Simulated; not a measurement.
A relaxation computed with an electronic-structure code, from input to last step.

```yaml
crystal:
  lattice:
    - [3.6935113624, 0.0, 0.0]
    - [-1.8467556811, 3.1986746689, 0.0]
    - [0.0, 0.0, 5.9150310751]
  atoms:
    - { symbol: Cd, position: [0.3333333333, 0.6666666667, 0.0] }
    - { symbol: Cd, position: [0.6666666667, 0.3333333333, 0.5] }
    - { symbol: Pd, position: [0.3333333333, 0.6666666667, 0.3821] }
    - { symbol: Pd, position: [0.6666666667, 0.3333333333, 0.8821] }
basis:
  ecutwfc: 420
kpoints:
  mp_grid: { grid: [6, 6, 4] }
hamiltonian:
  xc: pbe
scf:
  occupations: { method: gaussian, width: 0.1 }
  lower_state_search: "off"
output:
  forces: true
  stress: true
  eigenvalues: true
relax:
  adjacent_minimum: "off"
  f_tol: 0.04
  max_steps: 70
  cell: { stress_tol: 0.4 }
```

```bash
dft run input.yaml --threads 1 --pin off --max-ram 2560MiB --backend cpu --events-out ev --progress --plain --runs-dir out
```

All numbers below come from an electronic-structure code, DFT PBE, scalar-relativistic, plane waves, PAW.

Of 15 frames 10 are shown, positions in Å and forces in eV/Å; the SCF threshold varies from step to step. Steps run on the plane waves of an earlier cell, with a Pulay correction in the pressure. The basis is chosen afresh for the last frame, the zero of the energies, and at times for earlier ones too; energy and pressure step there, also at an unchanged geometry. Here that happened at step 11 (-87 meV/atom, 6.1 GPa); the frames before carry an error of that size.

```xyz
4
Lattice="3.6935 0.0000 0.0000 -1.8468 3.1987 0.0000 0.0000 0.0000 5.9150" Properties=species:S:1:pos:R:3:forces:R:3 pbc="T T T" step=1 free_energy_over_end_meV_per_atom=1839.44 pressure_GPa=74.10
Cd    0.0000    2.1324    0.0000    0.0000    0.0000    0.0746
Cd    1.8468    1.0662    2.9575    0.0000    0.0000    0.0746
Pd    0.0000    2.1324    2.2601    0.0000    0.0000   -0.0746
Pd    1.8468    1.0662    5.2176    0.0000    0.0000   -0.0746
4
Lattice="4.0564 0.0000 0.0000 -2.0282 3.5129 0.0000 0.0000 0.0000 6.3743" Properties=species:S:1:pos:R:3:forces:R:3 pbc="T T T" step=3 free_energy_over_end_meV_per_atom=539.98 pressure_GPa=16.43
Cd    0.0000    2.3420   -0.0130    0.0000    0.0000   -0.1535
Cd    2.0282    1.1710    3.1742    0.0000    0.0000   -0.1535
Pd    0.0000    2.3420    2.4486    0.0000    0.0000    0.1532
Pd    2.0282    1.1710    5.6358    0.0000    0.0000    0.1532
4
Lattice="4.2363 0.0000 0.0000 -2.1181 3.6687 0.0000 0.0000 0.0000 6.4381" Properties=species:S:1:pos:R:3:forces:R:3 pbc="T T T" step=4 free_energy_over_end_meV_per_atom=375.31 pressure_GPa=4.38
Cd    0.0000    2.4458   -0.0446    0.0000    0.0000   -0.1788
Cd    2.1181    1.2229    3.1744    0.0000    0.0000   -0.1788
Pd    0.0000    2.4458    2.5047    0.0000    0.0000    0.1790
Pd    2.1181    1.2229    5.7237    0.0000    0.0000    0.1790
4
Lattice="4.4694 0.0000 0.0000 -2.2347 3.8706 0.0000 0.0000 0.0000 5.8615" Properties=species:S:1:pos:R:3:forces:R:3 pbc="T T T" step=6 free_energy_over_end_meV_per_atom=266.47 pressure_GPa=-5.02
Cd    0.0000    2.5804   -0.1786    0.0000    0.0000   -0.6524
Cd    2.2347    1.2902    2.7521    0.0000    0.0000   -0.6524
Pd    0.0000    2.5804    2.4183    0.0000    0.0000    0.6523
Pd    2.2347    1.2902    5.3491    0.0000    0.0000    0.6523
4
Lattice="4.4983 0.0000 0.0000 -2.2491 3.8956 0.0000 0.0000 0.0000 5.5658" Properties=species:S:1:pos:R:3:forces:R:3 pbc="T T T" step=7 free_energy_over_end_meV_per_atom=190.74 pressure_GPa=-5.10
Cd    0.0000    2.5971   -0.2470    0.0000    0.0000   -0.6292
Cd    2.2491    1.2985    2.5358    0.0000    0.0000   -0.6292
Pd    0.0000    2.5971    2.3737    0.0000    0.0000    0.6291
Pd    2.2491    1.2985    5.1566    0.0000    0.0000    0.6291
4
Lattice="4.4385 0.0000 0.0000 -2.2192 3.8438 0.0000 0.0000 0.0000 5.4096" Properties=species:S:1:pos:R:3:forces:R:3 pbc="T T T" step=9 free_energy_over_end_meV_per_atom=142.45 pressure_GPa=0.50
Cd    0.0000    2.5626   -0.3191    0.0000    0.0000    0.0019
Cd    2.2192    1.2813    2.3857    0.0000    0.0000    0.0019
Pd    0.0000    2.5626    2.3861    0.0000    0.0000   -0.0020
Pd    2.2192    1.2813    5.0909    0.0000    0.0000   -0.0020
4
Lattice="4.4481 0.0000 0.0000 -2.2241 3.8522 0.0000 0.0000 0.0000 5.3958" Properties=species:S:1:pos:R:3:forces:R:3 pbc="T T T" step=10 free_energy_over_end_meV_per_atom=142.06 pressure_GPa=0.04
Cd    0.0000    2.5681   -0.3181    0.0000    0.0000    0.0005
Cd    2.2241    1.2841    2.3798    0.0000    0.0000    0.0005
Pd    0.0000    2.5681    2.3799    0.0000    0.0000   -0.0005
Pd    2.2241    1.2841    5.0778    0.0000    0.0000   -0.0005
4
Lattice="4.5463 0.0000 0.0000 -2.2731 3.9372 0.0000 0.0000 0.0000 5.3843" Properties=species:S:1:pos:R:3:forces:R:3 pbc="T T T" step=12 free_energy_over_end_meV_per_atom=14.88 pressure_GPa=2.92
Cd    0.0000    2.6248   -0.3174    0.0000    0.0000   -0.0002
Cd    2.2731    1.3124    2.3748    0.0000    0.0000   -0.0002
Pd    0.0000    2.6248    2.3747    0.0000    0.0000    0.0001
Pd    2.2731    1.3124    5.0669    0.0000    0.0000    0.0001
4
Lattice="4.6360 0.0000 0.0000 -2.3180 4.0149 0.0000 0.0000 0.0000 5.3852" Properties=species:S:1:pos:R:3:forces:R:3 pbc="T T T" step=13 free_energy_over_end_meV_per_atom=1.05 pressure_GPa=0.49
Cd    0.0000    2.6766   -0.3182    0.0000    0.0000    0.0089
Cd    2.3180    1.3383    2.3744    0.0000    0.0000    0.0089
Pd    0.0000    2.6766    2.3758    0.0000    0.0000   -0.0089
Pd    2.3180    1.3383    5.0684    0.0000    0.0000   -0.0089
4
Lattice="4.6575 0.0000 0.0000 -2.3288 4.0336 0.0000 0.0000 0.0000 5.3782" Properties=species:S:1:pos:R:3:forces:R:3 pbc="T T T" step=15 free_energy_over_end_meV_per_atom=0.00 pressure_GPa=0.04
Cd    0.0000    2.6890   -0.3168    0.0000    0.0000   -0.0026
Cd    2.3288    1.3445    2.3722    0.0000    0.0000   -0.0026
Pd    0.0000    2.6890    2.3718    0.0000    0.0000    0.0026
Pd    2.3288    1.3445    5.0609    0.0000    0.0000    0.0026
```

The start puts this composition into another compound's structure type, which needn't suit it. The cell swells from 17.5 to 25.3 Å³ an atom, so the end can be far from any stable crystal. At the end the space group is P6_3/mmc (tolerance 0.05 Å).

The run took 3.1 min on 1 thread of Arm Neoverse N1, with other jobs on the host, peak memory 0.37 GiB.

The k mesh is coarse.